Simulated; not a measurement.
## Formation energy of PaSb in the PtS-type structure

Computed with an electronic-structure code (plane waves, PAW, 420 eV cutoff): PBE, scalar-relativistic, collinear spin, Γ-centred 8×8×4 mesh, 0.05 eV Gaussian smearing. The datasets are the program's generated set soft_2.

This is a trial structure: such lanthanide and actinide compounds mostly take the rock-salt structure.

It takes space group P4_2/mmc (No. 131, tetragonal). Conventional cell: a = 3.872 Å, b = 3.872 Å, c = 9.404 Å, α = 90.00°, β = 90.00°, γ = 90.00°. Around Pa (site symmetry mmm) lie 4 Sb at 3.05 Å. Sb (site symmetry -4m2) is surrounded by 4 Pa at 3.05 Å. (Neighbours are counted to 15 % beyond the shortest distance.)

The elements were computed in their standard states with the same datasets, cutoff and functional (metals past bismuth relaxed, though not below 94.5 % of their measured volumes, the rest of the way estimated from pressure and bulk modulus). The compound's run is antiferromagnetic, with site spin moments Pa 0.82, -0.82 μB. Total energies depend on the potentials used, so only differences within one code and one set of settings carry meaning.

Energy of the relaxed cell (4 atoms, smearing extrapolated to zero): -40262.389 eV. Elements, in eV/atom: Pa -13647.811, Sb -6484.489.

Question: What is the formation energy?

Answer: [-40262.389 − (2 × -13647.811 + 2 × -6484.489)] / 4 = 0.55 eV/atom, or 53 kJ per mole of atoms.

The value is for 0 K, without zero-point energy. A positive value means that this structure is unstable even against the elements at this level.

For elements this heavy, spin–orbit coupling would shift levels and gaps; it isn't included here. The run wasn't fully tested for a lower electronic state. Site moments are of spin, integrated over atomic spheres.

Run time: the run behind this (4 atoms in its input, 3 SCF iterations) took 1.9 min (wall time) on 2 threads of Arm Neoverse V2, with a peak memory of 1.8 GiB. The command was `dft run input.yaml --threads 2 --pin off --max-ram 3072MiB --backend cpu --events-out ev --progress --plain --runs-dir out`. The host was shared with other jobs. The program was a development build.
